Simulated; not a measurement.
The cell whose phonons are given is a generated cell of BeCo: the first start was made by placing the elements on the sites of a structure type, and the end was not matched to a known phase here, so it may be hypothetical.

Phonons of a relaxed structure of BeCo by density-functional perturbation theory (low response-accuracy setting, no LO–TO term) at Γ and zone-boundary points with q components 0 or ½ of the primitive reciprocal vectors. Method: PBEsol (plane waves to 420 eV, PAW, scalar-relativistic). Γ-centred k-mesh 22×22×14, Fermi–Dirac smearing 0.05 eV. The values are rounded to 5 cm⁻¹; in metals and narrow-gap cells they move by 10 % and more with mesh and smearing.

```
BeCo
1.0
    2.40835     0.00000     0.00000
   -1.20417     2.08569     0.00000
    0.00000     0.00000     3.51007
Co Be
1 1
Direct
  0.00000   0.00000   0.00000
  0.33333   0.66667   0.50000
```

Space group P-6m2 (No. 187).

```csv
q,wavenumbers (cm⁻¹; i marks imaginary)
Γ,"0 (×3), 325 (×2), 570"
"M (½, 0, 0)","135, 215, 285, 380, 465, 580"
"A (0, 0, ½)","135 (×2), 235, 315 (×2), 605"
"L (½, 0, ½)","195, 230, 240, 400, 480, 585"
```

No instability shows at these points (nothing beyond 15i cm⁻¹, the threshold used here). Other wavevectors were not sampled, so this does not prove stability.

No spin polarisation in the result. A magnetic state may lie lower.
